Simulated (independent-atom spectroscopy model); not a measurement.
Hf₅Re₂₄: calculated X-ray and electron spectroscopy data

Density 19.33 g/cm³ (from a DFT-relaxed cell); formula mass 5360 g/mol; mass fractions Hf 16.6 %, Re 83.4 %.

**Electron-excited X-ray lines.** Calculated thin-foil intensities (RBEB ionisation, xraylib yields and rates) for an ideal detector. Only a fixed set of main lines is modelled (Kα, Kβ; from Sc Lℓ, Lη, Lα, Lβ1-4,6,15, Lγ1-3; from Gd Mα and Mβ, which are rough), and Siegbahn partners within 80 eV are merged at their weighted mean. Lines under 0.5 % are left out.

Conditions: 120 keV beam, spectrum up to 10 keV.

```
energy (keV)  assignment  relative intensity
       1.645    Hf Mα1,2                22.2
       1.699       Hf Mβ                 6.6
       1.837    Re Mα1,2               100.0
       1.901       Re Mβ                31.0
       6.960       Hf Lℓ                0.51
       7.604       Re Lℓ                 1.7
       7.893    Hf Lα1,2                11.2
       8.646    Re Lα1,2                36.3
       8.905      Hf Lβ4                0.89
       9.023      Hf Lβ1                 4.7
       9.163      Hf Lβ3                 1.2
       9.346   Hf Lβ2,15                 1.9
       9.845      Re Lβ4                 2.2
```

**X-ray optical constants.** Computed refractive index n = 1 − δ + iβ (Henke tables, independent atoms, no near-edge structure). The attenuation length counts photoabsorption alone, and no critical angle is given where β exceeds 0.3 δ.

| hν (eV) | δ | β | attenuation length (μm) | critical angle (°) |
| --- | --- | --- | --- | --- |
| 183.3 | 1.730e-02 | 1.905e-02 | 0.0283 | – |
| 1060 | 1.816e-03 | 6.495e-04 | 0.143 | – |
| 2070 | 4.610e-04 | 3.511e-04 | 0.136 | – |
| 5414.7 | 1.051e-04 | 1.627e-05 | 1.12 | 0.831 |
| 8047.8 | 4.658e-05 | 3.984e-06 | 3.08 | 0.553 |
| 9920 | 2.937e-05 | 2.362e-06 | 4.21 | 0.439 |
| 12200 | 1.978e-05 | 3.199e-06 | 2.53 | 0.360 |
| 22162.9 | 6.557e-06 | 4.171e-07 | 10.7 | 0.207 |

The total electron density is 4.69 per Å³.

**Electron mean free paths.** Calculated: TPP-2M for λ, Dirac partial waves of free atoms for elastic scattering, and the effective attenuation length L = λ(1 − 0.738 ω), ω being the single-scattering albedo. The TPP-2M gap parameter is set to 0, which shortens the paths if the solid is an insulator. Both formulas are extrapolated above 2 keV.

TPP-2M valence count per formula unit: 188; free-electron plasmon energy 23.7 eV.

```
energy (eV)  inelastic λ (nm)  elastic (nm)  transport (nm)  albedo  attenuation length (nm)
        100             0.465         0.146            1.04   0.309                    0.359
        239             0.596         0.243            1.61   0.271                    0.477
        500             0.909         0.389            1.57   0.367                    0.663
        700              1.14         0.464            1.81   0.386                    0.814
       1000              1.46         0.552            2.32   0.386                     1.05
       2060              2.51         0.790            4.76   0.345                     1.87
       3000              3.37         0.960            7.42   0.312                     2.59
       5000              5.08          1.26            14.4   0.261                     4.10
```

**Photoelectron survey.** Simulated without chemical shifts from Dirac-Slater cross sections, dipole angular factors and TPP-2M paths; analyser transmission is flat. The TPP-2M gap parameter is set to 0, which shortens the paths if the solid is an insulator. Listed are full shells bound by more than 14 eV, with kinetic energy above 150 eV and area above 1 % of the strongest (a doublet is listed only if both partners pass the cuts on binding and kinetic energy, and then whole if its stronger partner passes 1 %); Auger lines and the 2s levels of N, O and F are left out, and shallow levels are bands in real solids.

Conditions: photon energy 1486.7 eV, 54.7° between source and analyser.

```
binding energy (eV)  assignment  relative intensity
               14.2    Hf 4f7/2                 9.9
               15.9    Hf 4f5/2                 7.8
               29.9    Hf 5p3/2                 1.6
               34.6    Re 5p3/2                 9.8
               38.0    Hf 5p1/2                0.76
               40.5    Re 4f7/2                68.8
               42.9    Re 4f5/2                54.1
               45.6    Re 5p1/2                 4.3
               83.0       Re 5s                 4.4
              211.5    Hf 4d5/2                18.9
              220.0    Hf 4d3/2                13.0
              260.5    Re 4d5/2               100.0
              273.9    Re 4d3/2                68.5
              380.7    Hf 4p3/2                 9.5
              438.2    Hf 4p1/2                 3.8
              446.8    Re 4p3/2                47.3
              518.7    Re 4p1/2                17.8
              538.0       Hf 4s                 3.1
              625.4       Re 4s                14.4
```
